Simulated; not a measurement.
Formation energies at 0 K from plane-wave PAW r²SCAN, against the elements in the same set-up, with no fitted corrections:

```
phase                                        ΔH_f (eV/atom)
-------------------------------------------  --------------
YIn, CsCl type                                       -0.624
Y2In, P6_3/mmc (Y on 2a, Y on 2d, In on 2c)          -0.521
```

**Question.** Is YIn3, Cu3Au type stable against these phases and the elements? Estimate its formation energy too.

**Answer.** Its ΔH_f is -0.542 eV/atom. The lowest competing mixture is 0.50 YIn + 0.50 In (fractions of atoms) at -0.312 eV/atom, so it lies 230 meV/atom below it and is stable within this set. The full set behind this holds at least three quarters of the ordered compounds of these elements in the selection from the Crystallography Open Database that was checked; others could change the result.

Spin orders computed, not proven ground states: Y2In, P6_3/mmc (Y on 2a, Y on 2d, In on 2c) ferromagnetic. Standing as an ambient phase not checked: YIn3, Cu3Au type; YIn, CsCl type; Y2In, P6_3/mmc (Y on 2a, Y on 2d, In on 2c). All cells were relaxed under the symmetry of their starts (and spin orders); stability against distortions was not tested throughout. Rows with no word on spin ran without spin polarisation. Scalar-relativistic: spin–orbit coupling is off unless named, which matters more the heavier the elements.

Potentials: the later of the program's two PAW sets.

Formation energies count from the lowest solids of the elements computed at the same level, not from gases.
